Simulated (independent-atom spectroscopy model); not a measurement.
Calculated for a thin film: kinematic factor at the mean atomic weight, Rutherford cross section in the laboratory frame with L'Ecuyer screening, area = atoms × cross section. Energy loss, isotope splitting and nuclear resonances are left out, resolution is ideal, and atoms about as light as the ion give no peak. Conditions: 1 MeV ⁴He ions, scattering angle 165°.

Question: Which composition gives this spectrum?

```
energy (keV)  relative intensity
         217                0.31
         764                45.1
         905               100.0
```

In this model the signal per atom, relative to the largest, is 0.00471 for the peak at 217, 0.193 for the peak at 764, 1.00 for the peak at 905.

A. GdNi₁₂B₆
B. Gd₂NiB₁₀
C. GdNi₄B
D. Gd₃Ni₇B₂

Answer: D. Assignments: 217 B, 764 Ni, 905 Gd. Intensity over signal per atom gives B 0.31/0.00471 ≈ 67, Ni 45.1/0.193 ≈ 230, Gd 100.0/1.00 ≈ 100, in the ratio 2 : 7 : 3.
